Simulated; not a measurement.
Ba2HfO4 in space group I4/mmm (No. 139; Ba on 4e, Hf on 2a, O on 4c, O on 4e) under volume change, the unnamed program at the r²SCAN level (PAW), shape and atoms relaxed at each volume.

| V (Å³/atom) | E − E(relaxed) (meV/atom) | P (GPa) | gap on the k-mesh (eV) |
|---|---|---|---|
| 15.211 | 60.9 | 14.20 | 3.76 |
| 15.713 | 25.4 | 8.62 | 3.80 |
| 16.214 | 6.0 | 3.93 | 3.83 |
| 16.716 | 0.0 | 0.00 | 3.86 |
| 17.217 | 5.3 | -3.26 | 3.88 |
| 17.719 | 19.8 | -5.91 | 3.90 |
| 18.220 | 41.6 | -7.96 | 3.92 |

Problem. What does a third-order Birch–Murnaghan fit give for V₀, B₀ and B′?

Solution. V₀ = 16.72 Å³/atom, B₀ = 117 GPa, B′ = 5.3.

Problem. How does the gap respond to pressure near equilibrium?

Solution. dE_g/d ln V ≈ 0.9 eV, so dE_g/dP = −(dE_g/d ln V)/B₀ ≈ -7.3 meV/GPa (for the gap sampled on this mesh).

The first step of the workflow began from a Materials Project structure, measured or hypothetical; the Crystallography Open Database copy checked does not list it. Whether it is the stable phase at ambient conditions was not checked. The r²SCAN relaxation kept the symmetry of its start; its stability against distortions is not shown here. The run is not spin-polarised. Scalar-relativistic: spin–orbit coupling is off unless named, which matters more the heavier the elements.

Potentials: the later of the program's two PAW sets.
